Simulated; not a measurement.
EuPb₃ (Cu3Au type, Pm-3m) under volume change, DFT-r²SCAN with PAW potentials, scaled uniformly.

| V (Å³/atom) | E − E(relaxed) (meV/atom) | P (GPa) |
|---|---|---|
| 27.267 | 39.2 | 5.11 |
| 28.166 | 16.4 | 3.10 |
| 29.065 | 3.9 | 1.42 |
| 29.964 | 0.0 | 0.00 |
| 30.863 | [?] | [?] |
| 31.762 | 13.0 | -2.19 |
| 32.661 | [?] | [?] |

What belongs in the gaps?


- 32.661, E − E(relaxed) (meV/atom): 27.8
- 32.661, P (GPa): -3.04
- 30.863, E − E(relaxed) (meV/atom): 3.4
- 30.863, P (GPa): -1.19

What does a third-order Birch–Murnaghan fit give for V₀, B₀ and B′?

V₀ = 29.96 Å³/atom, B₀ = 43.3 GPa, B′ = 4.8.

The workflow started from an entry of the Crystallography Open Database (COD). Its standing as an ambient phase is unchecked. Symmetry was held in the r²SCAN relaxation; whether a distortion lowers the energy is not shown. Spin order of the final state: ferromagnetic, the only order run, not a proven ground state. The cell computed holds one magnetic atom, so no antiferromagnetic order was within reach. Caveat: open 4f shells can settle in a state that is not the lowest. Other orbital occupations within this spin state were not tried. No Hubbard U is applied. Spin–orbit coupling is left out wherever it is not named.

Potentials: the later of the program's two PAW sets.
